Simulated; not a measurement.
Bi$_{2}$Te$_{3}$:
```
Bi2Te3
1.0
    2.22412     1.28409    10.64929
   -2.22412     1.28409    10.64929
    0.00000    -2.56819    10.64929
Bi Te
2 3
Direct
  0.39760   0.39760   0.39760
  0.60240   0.60240   0.60240
  0.00000   0.00000   0.00000
  0.21521   0.21521   0.21521
  0.78479   0.78479   0.78479
```

Relaxed with PBE. Special points in fractions of this cell's reciprocal vectors: Γ (0.000, 0.000, 0.000); T (0.500, 0.500, 0.500); H2 (0.824, 0.176, 0.500); H0 (0.500, -0.176, 0.176); L (0.500, 0.000, 0.000); S0 (0.338, -0.338, 0.000); S2 (0.662, 0.000, 0.338); F (0.500, 0.000, 0.500).

Task: List the band energies nearest the valence-band maximum at these points for PBE in a plane-wave PAW code.

Result: In eV from the valence-band maximum; about four levels below and three above (degenerate sets whole), none deeper than 8.9 eV; points with the same levels are listed once.

```tsv
k	below	above
Γ	-1.30 -1.30 -0.62 -0.62 0.00	0.50 1.07 1.07
T	-1.18 -1.18 -0.74 -0.74 -0.27	0.80 1.31 1.31
H2	-2.32 -1.40 -0.74 -0.56	1.53 1.88 2.54
L	-2.39 -1.71 -0.71 -0.47	0.90 1.61 2.71
S0	-2.53 -1.32 -0.90 -0.51	1.50 2.23 2.25
F	-1.62 -1.46 -1.01 -0.85	1.39 1.54 2.16
```

Space group R-3m. The cell was relaxed with PBE under the symmetry of its start. A crystal of weakly bound layers computed without a dispersion correction: the cell and the soft elastic constants depend strongly on that. Scalar-relativistic: spin–orbit coupling is off unless named, which matters more the heavier the elements.

Potentials: the later of the program's two PAW sets.
